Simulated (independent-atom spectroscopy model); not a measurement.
Ion backscattering of Sr₂AlCoCu₂O₇

Material: Sr₂AlCoCu₂O₇, density 5.048 g/cm³ (from a DFT-relaxed cell). Simulated ion backscattering from a thin film (Rutherford cross sections with L'Ecuyer screening, mean atomic weights, no energy loss or resonances); ideal resolution, and atoms about as light as the ion give no peak.

Conditions: 2 MeV ⁴He ions, scattering angle 150°.

```
energy (keV)  assignment  relative intensity  kinematic factor  cross section (b/sr)
         770           O                14.0            0.3848                0.0850
        1145          Al                 5.7            0.5724                 0.242
        1552          Co                25.2            0.7758                  1.07
        1581          Cu                58.2            0.7903                  1.24
        1686          Sr               100.0            0.8431                  2.13
```

Problem. How do the shares of the listed intensity compare with the atomic fractions?

Solution. Sr: 49.3 % of the intensity, 15.4 % of the atoms; Cu: 28.6 % of the intensity, 15.4 % of the atoms; Co: 12.4 % of the intensity, 7.7 % of the atoms; O: 6.9 % of the intensity, 53.8 % of the atoms; Al: 2.8 % of the intensity, 7.7 % of the atoms. The Rutherford cross section grows roughly as Z².
